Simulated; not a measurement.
# Tb, first-principles data

Tb:
```cif
data_Tb3
_chemical_formula_sum 'Tb3'
_space_group_name_H-M_alt 'P 1'
_space_group_IT_number 1
_cell_length_a 8.34936
_cell_length_b 8.34936
_cell_length_c 8.34936
_cell_angle_alpha 23.151
_cell_angle_beta 23.151
_cell_angle_gamma 23.151
loop_
_space_group_symop_operation_xyz
  'x, y, z'
loop_
_atom_site_label
_atom_site_type_symbol
_atom_site_fract_x
_atom_site_fract_y
_atom_site_fract_z
_atom_site_occupancy
Tb1 Tb 0.00000 0.00000 0.00000 1
Tb2 Tb 0.77749 0.77749 0.77749 1
Tb3 Tb 0.22251 0.22251 0.22251 1
```
The run started spin-polarised and ended ferromagnetic.

Space group R-3m (No. 166), 9R (Sm type); conventional cell a = 3.3508 Å, b = 3.3508 Å, c = 24.3664 Å, α = 90.00°, β = 90.00°, γ = 120.00°.

Method: the unnamed program at the LDA level (PAW). Geometry: relaxed at this level of theory. Other levels are named where they apply.

Cell and energy:

| Property | Value |
|---|---|
| Volume per atom | 26.33 Å³ |
| Density | 10.02 g/cm³ |

Electronic structure:

| Property | Result |
|---|---|
| Electronic character | metallic (no gap) |
| Density of states at the Fermi level | 5.3 states/eV per atom (mean over ±0.08 eV) |

Magnetism:

| Item | Value |
|---|---|
| Magnetic order | ferromagnetic |
| Net moment (spin only, without the large orbital part) | 5.94 μB per atom |

The workflow started from a Materials Project entry (that database holds measured and hypothetical structures alike); the Crystallography Open Database copy checked does not list it. It is not the phase usual at ambient conditions (space group No. 194). Symmetry was held in the LDA relaxation; its stability against distortions is not shown here. Magnetic state: ferromagnetic, the only order run, not a proven ground state. Caveat: open 4f shells can settle in a state that is not the lowest. No Hubbard U is applied: plain LDA then puts partly filled minority-spin 4f bands at the Fermi level, which raises the density of states there, whereas in real terbium the 4f levels lie well away from it. Axis ratios of metals converge slowly with the k-mesh, so a and c are less sure than the volume. Spin–orbit coupling is left out wherever it is not named.

Potentials: the later of the program's two PAW sets.
